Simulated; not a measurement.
# Formation energy of AcTe (WC-type structure)

Method: PBEsol, scalar-relativistic; no spin polarisation; PAW, 600 eV, Γ-centred 8×8×8 mesh, 0.05 eV Gaussian smearing. The datasets are the program's generated set soft_2.

The cell came from substitution into a structure type; whether the compound takes it is for experiment to say.

It takes space group P-6m2 (No. 187, hexagonal). The conventional cell has a = 4.383 Å, b = 4.383 Å, c = 4.357 Å, α = 90.00°, β = 90.00°, γ = 120.00°. Ac (site symmetry -6m2) has 6 Te at 3.34 Å as nearest neighbours. Te (site symmetry -6m2) has 6 Ac at 3.34 Å as nearest neighbours. (Neighbours are counted to 15 % beyond the shortest distance.)

The elements were computed in their standard states with the same datasets, cutoff and functional (metals past bismuth relaxed, though not below 94.5 % of their measured volumes, the rest of the way estimated from pressure and bulk modulus). Total energies depend on the potentials used, so only differences within one code and one set of settings carry meaning.

Energy of the relaxed cell (2 atoms, smearing extrapolated to zero): -22762.712 eV. Elements, in eV/atom: Ac -15858.377, Te -6901.514.

Problem. What is the formation energy?

Solution. [-22762.712 − (1 × -15858.377 + 1 × -6901.514)] / 2 = -1.41 eV/atom, or -136 kJ per mole of atoms.

The value is for 0 K, without zero-point energy. A negative value shows stability against the elements alone, not against other compounds or structures.

The calculation's cell holds 37 valence electrons, an odd number. Without magnetic order each band takes two, so one stays part-filled and the crystal must be a metal. A formal count (Ac³⁺, Te²⁻) leaves 1 electron a formula unit beyond the anions' closed shells. It goes into the bands above the anion p states, which fits the metal found.

These numbers lack spin–orbit coupling. Spin polarisation wasn't tried.

Wall-clock times with 2 atoms in the input, where recorded: PBEsol fixed-volume relaxation (4 runs), 15 to 16 s each; PBEsol single point, 26 s. They ran on 4 threads of Arm Neoverse V1. Launch command: `dft run input.yaml --threads 4 --pin off --max-ram 4096MiB --backend cpu --events-out ev --progress --plain --runs-dir out`. Each time covers all that its run computed. The hosts were shared, so the times are rough. The program was a development build.
